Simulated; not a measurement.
## PdS2, relaxation

Launch command:

```bash
dft run input.yaml --threads 2 --pin off --max-ram 3584MiB --backend cpu --events-out ev --progress --plain --runs-dir out
```

Input:

```yaml
crystal:
  lattice:
    - [3.68579719, 0.0, 0.0]
    - [0.0, 3.68579719, 0.0]
    - [0.0, 0.0, 7.51992805]
  atoms:
    - { symbol: S, position: [0.0, 0.0, 0.0] }
    - { symbol: S, position: [0.5, 0.5, 0.0] }
    - { symbol: S, position: [0.5, 0.0, 0.63] }
    - { symbol: S, position: [0.0, 0.5, 0.37] }
    - { symbol: Pd, position: [0.5, 0.0, 0.27], spin: 1, spin_axis: [1.0, 0.0, 0.0] }
    - { symbol: Pd, position: [0.0, 0.5, 0.73], spin: 1, spin_axis: [1.0, 0.0, 0.0] }
kpoints:
  mp_grid: { grid: [5, 5, 3], shift: [0, 0, 0] }
magnetization:
  noncollinear: true
  spin_orbit: true
scf:
  occupations: { method: cold, width: 0.0111 }
  lower_state_search: "off"
hamiltonian:
  pseudopotentials: { kind: paw_fr }
  xc: pbesol
basis:
  ecutwfc: 420
  fft_grid_basis: typed
relax:
  max_steps: 80
  f_tol: 0.03
output:
  forces: true
  stress: true
  eigenvalues: true
  bader: true
  populations: true
  elf: true
  write_potential: true
  volumetric_format: npy
  dos:
    e_range: [-12, 8]
    de: 0.05
    projected: { site_lists: { Pd: [Pd], S: [S] } }
    method: { smearing: { sigma: 0.1, scheme: gaussian } }
checkpoint:
  read: saved_state
```

Origin of the cell: a known structure type with other elements, at an estimated volume, so it need not be a known compound.

The saved state is a converged single point of the same cell.

Steps:

| step | ΔF (meV/atom) | max force component (eV/Å) | SCF iterations | step was |
| --- | --- | --- | --- | --- |
| 1 | 0.0 | 1.229 | 25 | accepted |
| 2 | -71.9 | 1.086 | 8 | accepted |
| 3 | -115.4 | 0.557 | 8 | accepted |
| 4 | -118.2 | 0.406 | 8 | accepted |
| 5 | -124.3 | 0.119 | 6 | accepted |
| 6 | -124.5 | 0.066 | 6 | accepted |
| 7 | -124.5 | 0.006 | 7 | accepted |
| 8 | -124.5 | 0.010 | 5 | accepted |
| 9 | -124.6 | 0.014 | 5 | accepted |
| 10 | -124.6 | 0.008 | 9 | accepted |
| 11 | -124.6 | 0.009 | 9 | accepted |
| 12 | -124.6 | 0.025 | 12 | accepted |

Step 1, with forces in eV/Å:

```xyz
6
Lattice="3.686 0.000 0.000 0.000 3.686 0.000 0.000 0.000 7.520" Properties=species:S:1:pos:R:3:forces:R:3 pbc="T T T" step=1
S     0.000    0.000    0.000    0.000    0.000   -0.002
S     1.843    1.843    0.000    0.000    0.000    0.002
S     1.843    0.000    4.738    0.000    0.000   -0.411
S     0.000    1.843    2.782    0.000    0.000    0.411
Pd    1.843    0.000    2.030    0.000    0.000    1.229
Pd    0.000    1.843    5.490    0.000    0.000   -1.229
```

Step 2, with forces in eV/Å:

```xyz
6
Lattice="3.686 0.000 0.000 0.000 3.686 0.000 0.000 0.000 7.520" Properties=species:S:1:pos:R:3:forces:R:3 pbc="T T T" step=2
S     0.000    0.000    0.000    0.000    0.000   -0.003
S     1.843    1.843    0.000    0.000    0.000    0.003
S     1.843    0.000    4.659    0.000    0.000   -0.188
S     0.000    1.843    2.861    0.000    0.000    0.188
Pd    1.843    0.000    2.182    0.000    0.000    1.086
Pd    0.000    1.843    5.338    0.000    0.000   -1.086
```

Step 3, with forces in eV/Å:

```xyz
6
Lattice="3.686 0.000 0.000 0.000 3.686 0.000 0.000 0.000 7.520" Properties=species:S:1:pos:R:3:forces:R:3 pbc="T T T" step=3
S     0.000    0.000   -0.001    0.000    0.000    0.001
S     1.843    1.843    0.001    0.000    0.000   -0.001
S     1.843    0.000    4.645    0.000    0.000    0.557
S     0.000    1.843    2.875    0.000    0.000   -0.557
Pd    1.843    0.000    2.377    0.000    0.000    0.039
Pd    0.000    1.843    5.143    0.000    0.000   -0.039
```

Step 4, with forces in eV/Å:

```xyz
6
Lattice="3.686 0.000 0.000 0.000 3.686 0.000 0.000 0.000 7.520" Properties=species:S:1:pos:R:3:forces:R:3 pbc="T T T" step=4
S     0.000    0.000    0.000    0.000    0.000    0.000
S     1.843    1.843    0.000    0.000    0.000    0.000
S     1.843    0.000    4.796    0.000    0.000   -0.406
S     0.000    1.843    2.724    0.000    0.000    0.406
Pd    1.843    0.000    2.493    0.000    0.000   -0.193
Pd    0.000    1.843    5.026    0.000    0.000    0.193
```

Step 5, with forces in eV/Å:

```xyz
6
Lattice="3.686 0.000 0.000 0.000 3.686 0.000 0.000 0.000 7.520" Properties=species:S:1:pos:R:3:forces:R:3 pbc="T T T" step=5
S     0.000    0.000   -0.001    0.000    0.000   -0.002
S     1.843    1.843    0.001    0.000    0.000    0.002
S     1.843    0.000    4.728    0.000    0.000   -0.053
S     0.000    1.843    2.792    0.000    0.000    0.053
Pd    1.843    0.000    2.429    0.000    0.000    0.119
Pd    0.000    1.843    5.091    0.000    0.000   -0.119
```

Step 6, with forces in eV/Å:

```xyz
6
Lattice="3.686 0.000 0.000 0.000 3.686 0.000 0.000 0.000 7.520" Properties=species:S:1:pos:R:3:forces:R:3 pbc="T T T" step=6
S     0.000    0.000   -0.001    0.000    0.000   -0.003
S     1.843    1.843    0.001    0.000    0.000    0.003
S     1.843    0.000    4.726    0.000    0.000    0.058
S     0.000    1.843    2.794    0.000    0.000   -0.058
Pd    1.843    0.000    2.445    0.000    0.000   -0.066
Pd    0.000    1.843    5.075    0.000    0.000    0.066
```

Step 12, with forces in eV/Å:

```xyz
6
Lattice="3.686 0.000 0.000 0.000 3.686 0.000 0.000 0.000 7.520" Properties=species:S:1:pos:R:3:forces:R:3 pbc="T T T" step=12
S     0.000    0.000   -0.064    0.000    0.000    0.003
S     1.843    1.843    0.064    0.000    0.000   -0.003
S     1.843    0.000    4.734    0.000    0.000   -0.003
S     0.000    1.843    2.786    0.000    0.000    0.003
Pd    1.843    0.000    2.447    0.000    0.000   -0.025
Pd    0.000    1.843    5.073    0.000    0.000    0.025
```

```
Free energy lowered by  : 124.6 meV/atom
Final pressure          : -7.48 GPa
Relaxation steps listed : 12
```

Caveats: a starting moment was lost; the SCF threshold is looser than advised for a stress; the k mesh is coarse if the cell is a metal; the relaxation held the start's symmetry, so the end may be a saddle point.

It ran for 7 min on 2 threads of Arm Neoverse V2, on a shared host, peak memory 0.82 GiB, from a saved density.
